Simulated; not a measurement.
The relaxed structure here is a generated cell of Pd: the first start was made by placing the elements on the sites of a structure type, and the end was not matched to a known phase here, so it may be hypothetical. Known forms of Pd include space group No. 225.

A relaxed structure of Pd. Space group P6/mmm (No. 191). The numbers are results of PBE (plane waves to 420 eV, PAW, scalar-relativistic), not measurements.

```cif
data_Pd3
_chemical_formula_sum 'Pd3'
_space_group_name_H-M_alt 'P6/mmm'
_space_group_IT_number 191
_space_group_name_Hall '-P 6 2'
_cell_length_a 4.50454
_cell_length_b 4.50454
_cell_length_c 2.67594
_cell_angle_alpha 90.000
_cell_angle_beta 90.000
_cell_angle_gamma 120.000
loop_
_atom_site_label
_atom_site_type_symbol
_atom_site_symmetry_multiplicity
_atom_site_Wyckoff_symbol
_atom_site_fract_x
_atom_site_fract_y
_atom_site_fract_z
_atom_site_occupancy
Pd1 Pd 1 a 0.00000 0.00000 0.00000 1
Pd2 Pd 2 d 0.33333 0.66667 0.50000 1
```

For Pd, the volume per atom is 15.67 Å³, the band gap is no gap (metallic) and the density of states at the Fermi level is about 2.3 states/eV/atom (0.05 eV Fermi–Dirac broadening, 12×12×17 k-mesh). The shortest distances is Pd–Pd 2.60 Å and the k-mesh comes out as 12×12×17.

The run was done without spin polarisation, so no magnetic state was tried.

The run could not lose the symmetry of its start: the end is stationary, and may be a saddle point rather than a minimum.

All atoms sit on sites fixed by symmetry, so only the cell could relax.
